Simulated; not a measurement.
# Property card for two-dimensional Sn

Sn:
```
Sn
1.0
    6.49973     0.00000     0.00000
    0.00000     6.49973     0.00000
    0.00000     0.00000    33.00000
Sn
6
Direct
  0.50000   0.50000   0.55129
  0.50000   0.50000   0.44871
  0.22667   0.77333   0.50000
  0.22667   0.22667   0.50000
  0.77333   0.77333   0.50000
  0.77333   0.22667   0.50000
```
The layer is periodic in x and y and isolated along z.

Method: PBE in a plane-wave PAW code. Lattice and atoms are relaxed at this level; other levels are named.

**Structure**

| Quantity | Result |
|---|---|
| In-plane lattice | a = 6.500 Å |
| Distance between the outermost nuclei | 3.39 Å |

**Electronic structure**

| Item | Value |
|---|---|
| Electronic character | metallic |
| Work function | 3.98 eV |
| Gap with spin–orbit coupling | none |

Space group P4/mmm. The layer was typed in or built on a layer type; whether it exists free-standing was not checked. The PBE relaxation kept the symmetry of its start; its stability against distortions is not shown here. Scalar-relativistic: spin–orbit coupling is off unless named, which matters more the heavier the elements.

Potentials: the later of the program's two PAW sets.
